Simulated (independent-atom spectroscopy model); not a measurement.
Electron backscattering and penetration of NaSrYWO₆

Material: NaSrYWO₆, density 5.482 g/cm³ (from a DFT-relaxed cell). Simulated by single-scattering Monte Carlo in a thick homogeneous target (6000 tracks per energy, so values carry statistical noise): Dirac partial-wave elastic cross sections of free atoms and continuous slowing down by the Joy-Luo formula, without straggling or secondary electrons. Tracks are followed down to 3 % of the beam energy or 100 eV, whichever is larger.

Beam tilt 70° from the normal.

```csv
beam (keV),backscatter coefficient,mean exit energy / beam energy,depth holding 99 % of tracks (nm),median deposition depth (nm),radius holding 90 % of exits (nm)
5,0.57,0.79,160,36,100
20,0.62,0.82,1500,370,880
50,0.63,0.84,6800,1700,3800
```

Run: 1.6 s of CPU time on 1 thread of Intel(R) Xeon(R) Processor @ 2.60GHz (shared host), peak memory 0.87 GiB.
